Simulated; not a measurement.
MgO in space group P6_3/mmc (No. 194; Mg on 2c, O on 2d) under volume change, the unnamed program at the LDA level (PAW), shape and atoms relaxed at each volume.

| V (Å³/atom) | E − E(relaxed) (meV/atom) | P (GPa) | gap on the k-mesh (eV) |
|---|---|---|---|
| 9.717 | 44.7 | 16.13 | 3.99 |
| 10.037 | 18.8 | 9.91 | 3.82 |
| 10.357 | 4.4 | 4.57 | 3.65 |
| 10.678 | 0.0 | -0.01 | 3.49 |
| 10.998 | 4.0 | -3.93 | 3.34 |
| 11.318 | 15.3 | -7.31 | 3.20 |
| 11.639 | 32.9 | -10.20 | 3.07 |

Question: What does a third-order Birch–Murnaghan fit give for V₀, B₀ and B′?

Answer: V₀ = 10.68 Å³/atom, B₀ = 141 GPa, B′ = 4.1.

Question: How does the gap respond to pressure near equilibrium?

Answer: dE_g/d ln V ≈ -5.1 eV, so dE_g/dP = −(dE_g/d ln V)/B₀ ≈ 36 meV/GPa (for the gap sampled on this mesh).

The workflow started from a Materials Project entry (that database holds measured and hypothetical structures alike); the Crystallography Open Database copy checked does not list it. It is not the phase usual at ambient conditions (space group No. 225). Symmetry was held in the LDA relaxation; its stability against distortions is not shown here.

Potentials: the earlier of the program's two PAW sets. The files were generated under PBE; for other functionals the program regenerates the frozen cores, and for LDA and PBEsol the local potential too.
